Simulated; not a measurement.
Calculated with an electronic-structure code: InBi, vacancy hop by nudged elastic band

Launch command:

```bash
dft run input.yaml --threads 4 --pin off --max-ram 8192MiB --backend cpu --events-out ev --progress --plain --runs-dir out
```

input.yaml:

```yaml
crystal:
  lattice:
    - [4.928785, 0.0, 0.0]
    - [0.0, 4.928785, 0.0]
    - [0.0, 0.0, 9.62042]
  atoms:
    - { symbol: In, position: [0.00120645, 0.00061531, 0.00075593] }
    - { symbol: In, position: [0.4909243, 0.49939286, 0.00082426] }
    - { symbol: Bi, position: [-0.00183669, 0.50350481, 0.19354891] }
    - { symbol: In, position: [-0.00275708, -0.00044038, 0.50170971] }
    - { symbol: In, position: [0.49818151, 0.49961105, 0.50164331] }
    - { symbol: Bi, position: [-0.00374453, 0.49788961, 0.69605214] }
    - { symbol: Bi, position: [0.50186496, -0.00212958, 0.80193991] }
kpoints:
  mp_grid: { grid: [3, 3, 2] }
magnetization:
  spin_polarized: false
scf:
  occupations: { method: gaussian, width: 0.1 }
hamiltonian:
  pseudopotentials: { kind: paw }
  xc: pbe
basis:
  ecutwfc: 420
neb:
  images: 5
  relax_end_points: true
  climbing: true
  f_tol: 0.05
  max_iterations: 40
  order_check: false
  final_atoms:
    - { symbol: In, position: [0.00120645, 0.00061531, 0.00075593] }
    - { symbol: In, position: [0.4909243, 0.49939286, 0.00082426] }
    - { symbol: Bi, position: [-0.50078402, 0.99881352, 0.30312042] }
    - { symbol: In, position: [-0.00275708, -0.00044038, 0.50170971] }
    - { symbol: In, position: [0.49818151, 0.49961105, 0.50164331] }
    - { symbol: Bi, position: [-0.00374453, 0.49788961, 0.69605214] }
    - { symbol: Bi, position: [0.50186496, -0.00212958, 0.80193991] }
```

Origin of the cell: a database entry, scaled a little.

The cell is 1×1×2 cells of InBi with one Bi taken out; atom 3 (Bi) hops into the empty site, 3.62 Å away before the end points are relaxed. All atoms were shaken by about 0.02 Å first.

Output (shortened):

```
Warning: neb: disabling space-group detection — the band's intermediate images generally break the endpoint symmetry, so no spatial operation reduces the k-mesh or symmetrises the density, ex […]
Pseudopotentials: kind: paw
Pseudopotential: In, paw, valence charge 13, recommended cutoff 420 eV (normal), In.paw
Pseudopotential: Bi, paw, valence charge 15, recommended cutoff 420 eV (normal), Bi.paw
Functional definition: PBE
  exchange = pbe_x(kappa = kappa, mu = beta*pi^2/3)
  correlation = pbe_c(beta = beta)
parallel-image band execution: 4 concurrent image workers
NEB image 0
Crystal: 7 atoms, lattice volume = 233.708 Å³
Basis set: ecut = 420 eV, 4581 PW (Γ), exchange–correlation on 72×72×144 points (8 copies of the dense FFT grid, shifted against one another)
Bands: 59, of which v1, the nominal top of the filled ones, is band 49 counted from 1 (48 counted from 0)
[… 6 lines left out …]
Initial density: superposition of atomic densities (neutral atoms: chi_scale 0, normalization atom), corrected by the library's trained network
Functional: x = pbe(κ = 0.804, μ = 0.219515), c = pbe(β = 0.066725)
SCF iter   1: F=—  HF=-59580.429608 eV  Δρ=2.34e-3  dr2=8.53e-2
SCF iter   2: F=—  HF=-59580.419785 eV  Δρ=1.18e-3  dr2=1.64e-2
SCF iter   3: F=—  HF=-59580.417501 eV  Δρ=5.00e-4  dr2=2.83e-3
[… 2 lines left out …]
SCF iter   6: F=—  HF=-59580.417231 eV  Δρ=1.57e-5  dr2=1.59e-6
SCF iter   7: F=—  HF=-59580.417231 eV  Δρ=5.96e-6  dr2=1.01e-7
SCF iter   8: F=-59580.417231 eV  HF=-59580.417231 eV  Δρ=1.67e-6  dr2=1.46e-8
NEB iter   1: max|band force component| = 1.204e0 eV/Å  barrier→ = 1.2592 eV  barrier← = 1.2592 eV  Δτ_max = 0.2000 Å  (54 SCF iters)
NEB iter   2: max|band force component| = 3.222e-1 eV/Å  barrier→ = 0.6818 eV  barrier← = 0.6817 eV  CI = image 3  Δτ_max = 0.1444 Å  (36 SCF iters)
NEB iter   3: max|band force component| = 1.766e-1 eV/Å  barrier→ = 0.5663 eV  barrier← = 0.5662 eV  CI = image 3  Δτ_max = 0.1979 Å  (33 SCF iters)
NEB iter   4: max|band force component| = 1.312e-1 eV/Å  barrier→ = 0.4873 eV  barrier← = 0.4873 eV  CI = image 3  Δτ_max = 0.1976 Å  (35 SCF iters)
NEB iter   5: max|band force component| = 1.626e-1 eV/Å  barrier→ = 0.4496 eV  barrier← = 0.4495 eV  CI = image 3  Δτ_max = 0.0998 Å  (33 SCF iters)
NEB iter   6: max|band force component| = 1.199e-1 eV/Å  barrier→ = 0.4307 eV  barrier← = 0.4306 eV  CI = image 3  Δτ_max = 0.1997 Å  (30 SCF iters)
NEB iter   7: max|band force component| = 2.344e-1 eV/Å  barrier→ = 0.3997 eV  barrier← = 0.3996 eV  CI = image 3  Δτ_max = 0.1007 Å  (34 SCF iters)
NEB iter   8: max|band force component| = 9.505e-2 eV/Å  barrier→ = 0.3825 eV  barrier← = 0.3824 eV  CI = image 3  Δτ_max = 0.1990 Å  (34 SCF iters)
NEB iter   9: max|band force component| = 2.450e-1 eV/Å  barrier→ = 0.3410 eV  barrier← = 0.3410 eV  CI = image 3  Δτ_max = 0.1010 Å  (36 SCF iters)
NEB iter  10: max|band force component| = 1.096e-1 eV/Å  barrier→ = 0.3212 eV  barrier← = 0.3211 eV  CI = image 3  Δτ_max = 0.1827 Å  (33 SCF iters)
NEB iter  11: max|band force component| = 1.381e-1 eV/Å  barrier→ = 0.3116 eV  barrier← = 0.3115 eV  CI = image 3  Δτ_max = 0.0926 Å  (34 SCF iters)
NEB iter  12: max|band force component| = 9.388e-2 eV/Å  barrier→ = 0.2936 eV  barrier← = 0.2936 eV  CI = image 3  Δτ_max = 0.0925 Å  (34 SCF iters)
NEB iter  13: max|band force component| = 9.610e-2 eV/Å  barrier→ = 0.2941 eV  barrier← = 0.2941 eV  CI = image 3  Δτ_max = 0.0464 Å  (32 SCF iters)
NEB iter  14: max|band force component| = 4.155e-2 eV/Å  barrier→ = 0.2922 eV  barrier← = 0.2921 eV  CI = image 3  Δτ_max = 0.0724 Å  (29 SCF iters)
NEB iter  15: max|band force component| = 1.188e-1 eV/Å  barrier→ = 0.2884 eV  barrier← = 0.2884 eV  CI = image 3  Δτ_max = 0.0925 Å  (8 SCF iters)
NEB iter  16: max|band force component| = 3.249e-2 eV/Å  barrier→ = 0.2839 eV  barrier← = 0.2838 eV  CI = image 3  Δτ_max = 0.0571 Å  (32 SCF iters)
NEB iter  17: max|band force component| = 8.224e-2 eV/Å  barrier→ = 0.2822 eV  barrier← = 0.2821 eV  CI = image 3  Δτ_max = 0.0352 Å  (6 SCF iters)
NEB iter  18: max|band force component| = 1.190e-2 eV/Å  barrier→ = 0.2820 eV  barrier← = 0.2819 eV  CI = image 3  Δτ_max = 0.0000 Å  (27 SCF iters)
--- NEB band (7 images, 18 band iterations, 560 SCF iterations, 287 more in tests of the images' electronic states and relaxations of end points) ---
  forward barrier  = 0.281954 eV
  backward barrier = 0.281879 eV
  lagrangian_above_aufbau_ev (what the smearing adds, to first order; not taken off the barriers): saddle image -0.014969 eV, end points -0.000487 and -0.000600 eV
  climbing image's point = of an order that was not read
  energies are F+E_penalty+E_count in eV, relative to image 0
  image     s (Å)  Δ vs image 0  max|band force component| (eV/Å)
      0    0.0000      0.000000                                 —
      1    1.0613      0.015438                          2.585e-3
      2    2.1226      0.156868                          8.021e-3
  *   3    3.1839      0.281954                          8.465e-3
      4    4.1053      0.188087                          1.190e-2
      5    5.0267      0.025550                          1.445e-3
      6    5.9482      0.000075                                 —
```

The converged band:

| image | path over all atoms (Å) | ΔF (eV) | Bi x | y | z (Å) |
| --- | --- | --- | --- | --- | --- |
| 0 | 0.00 | 0.000 | -0.19 | 2.52 | 2.24 |
| 1 | 1.06 | 0.015 | -0.04 | 3.00 | 2.25 |
| 2 | 2.12 | 0.157 | -0.34 | 3.53 | 2.24 |
| 3 | 3.18 | 0.282 | -0.85 | 4.09 | 2.41 |
| 4 | 4.11 | 0.188 | -1.36 | 4.53 | 2.57 |
| 5 | 5.03 | 0.026 | -1.75 | 4.87 | 2.56 |
| 6 | 5.95 | 0.000 | -2.29 | 4.97 | 2.57 |

Relaxed start, forces in eV/Å:

```xyz
7
Lattice="4.929 0.000 0.000 0.000 4.929 0.000 0.000 0.000 9.620" Properties=species:S:1:pos:R:3:forces:R:3 pbc="T T T" image=0
In    0.115    0.045    0.166    0.001    0.001   -0.002
In    2.374    2.469    0.207   -0.009    0.001   -0.009
Bi   -0.186    2.517    2.243    0.007    0.000    0.009
In    0.096    0.066    4.356    0.001    0.001    0.000
In    2.407    2.548    4.591    0.001    0.000    0.006
Bi   -0.190    2.336    6.836   -0.006   -0.001   -0.003
Bi    2.698   -0.131    7.544    0.003   -0.001   -0.001
```

Highest image (3), forces in eV/Å:

```xyz
7
Lattice="4.929 0.000 0.000 0.000 4.929 0.000 0.000 0.000 9.620" Properties=species:S:1:pos:R:3:forces:R:3 pbc="T T T" image=3
In   -0.188    0.694   -0.192    0.002    0.000   -0.001
In    1.695    2.786    0.790   -0.006    0.003    0.006
Bi   -0.851    4.090    2.409    0.005   -0.004   -0.006
In    0.684   -0.179    5.010    0.004    0.002   -0.002
In    2.781    1.697    4.017   -0.002   -0.001    0.001
Bi   -0.463    2.435    6.643   -0.003    0.003    0.009
Bi    2.427   -0.452    7.791    0.001   -0.002   -0.007
```

Relaxed end, forces in eV/Å:

```xyz
7
Lattice="4.929 0.000 0.000 0.000 4.929 0.000 0.000 0.000 9.620" Properties=species:S:1:pos:R:3:forces:R:3 pbc="T T T" image=6
In    0.036    0.080    0.210    0.000    0.001    0.007
In    2.336    2.525    0.464    0.000   -0.001    0.000
Bi   -2.287    4.972    2.568    0.004    0.005    0.008
In    0.083    0.003    4.614   -0.008    0.000   -0.009
In    2.326    2.503    4.647    0.001    0.001   -0.003
Bi   -0.268    2.337    6.889    0.006   -0.006   -0.002
Bi    2.629   -0.129    7.603   -0.003    0.000   -0.002
```

Barrier of this path: 0.28 eV forwards, 0.28 eV backwards, after 18 band iterations.

Caveats: no moments, though an odd count or open d shells may carry them; no spin-orbit coupling, though heavy elements are present; the k mesh is coarse if the cell is a metal; a small cell with a neutral vacancy and no spin, whose shape can make like sites unlike; the cell is held at a rescaled volume, and strain moves barriers; the hop was drawn among near neighbours and need not be the easiest path; few images and a loose tolerance, and neither the top nor the ends were tested for their order.

It ran for 2.1 min on 4 threads of AMD EPYC 9R45 96-Core Processor (Zen 5), with other jobs on the host, peak memory 1.4 GiB, from the program's own first density.
